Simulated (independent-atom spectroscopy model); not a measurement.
Computed as the mass-weighted sum of elemental attenuation coefficients from the Elam tables.

Question: What fraction of a narrow beam of 511 keV photons passes 6.8 mm of Th₃Pt₅ (density 15.74 g/cm³)?

Answer: The formula mass is 1671 g/mol (xraylib weights).

| element | atoms | mass fraction | μ/ρ (cm²/g) | product |
| --- | --- | --- | --- | --- |
| Th | 3 | 0.4164 | 0.1830 | 0.07620 |
| Pt | 5 | 0.5836 | 0.1447 | 0.08442 |

The sum is μ/ρ = 0.1606 cm²/g, so μ = 2.528 cm⁻¹ and the transmission is exp(−μt) = 0.179.
